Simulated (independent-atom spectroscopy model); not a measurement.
Electron-excited X-ray lines of Li₃NbV₂O₆

Material: Li₃NbV₂O₆, density 4.404 g/cm³ (from a DFT-relaxed cell). Simulated for a thin foil from relativistic binary-encounter-Bethe cross sections with tabulated yields, Coster-Kronig feeding and branching; no absorption or detector response. Only a fixed set of main lines is modelled (Kα, Kβ; from Sc Lℓ, Lη, Lα, Lβ1-4,6,15, Lγ1-3; from Gd Mα and Mβ, which are rough), and Siegbahn partners within 80 eV are merged at their weighted mean. Lines under 0.5 % are left out.

Conditions: 200 keV beam, spectrum up to 10 keV.

```csv
energy (keV),assignment,relative intensity
0.446,V Lℓ,6.4
0.454,V Lη,2.1
0.511,"V Lα1,2",25.3
0.518,V Lβ1,8.9
0.525,"O Kα1,2",100.0
0.590,"V Lβ3,4",2.2
1.902,Nb Lℓ,1.4
2.166,"Nb Lα1,2",35.3
2.257,Nb Lβ1,12.7
2.329,"Nb Lβ3,4",2.9
2.367,"Nb Lβ2,15",0.86
4.950,"V Kα1,2",67.4
5.427,"V Kβ1,3",8.9
```

Q: How do the shares of the listed intensity compare with the atomic fractions?

A: V: 44.2 % of the intensity, 16.7 % of the atoms; O: 36.5 % of the intensity, 50.0 % of the atoms; Nb: 19.4 % of the intensity, 8.3 % of the atoms. Ionisation cross sections and fluorescence yields differ from line to line. No peak is listed for Li (not excited, outside the range or under the cut).
